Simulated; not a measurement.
Values for one crystal, relaxed and computed with PBEsol (plane waves, PAW); other levels are named.

- Volume per atom: 33.37 Å³
- Band gap: 2.35 eV (direct)
- Bulk modulus (Birch–Murnaghan fit): 36.2 GPa
- Pressure derivative B′: 4.1
- HSE06 gap on the PBEsol cell: 3.33 eV
- Debye temperature from the elastic constants: 183 K
- Hole effective mass with spin–orbit coupling, band 1 of 2 at the edge: 0.81 along [100], 1.5 along [110], 2.0 along [111] (mₑ)

Problem. Which compound is it?
(A) MgTe, zinc blende
(B) CuCl, zinc blende
(C) MnS, nearly rock salt
(D) ZnGeP2, chalcopyrite

Solution. A, MgTe, zinc blende

Space group F-43m (zinc blende). The cell was relaxed with PBEsol under the symmetry of its start. Spin–orbit coupling is left out wherever it is not named.

Potentials: the later of the program's two PAW sets.
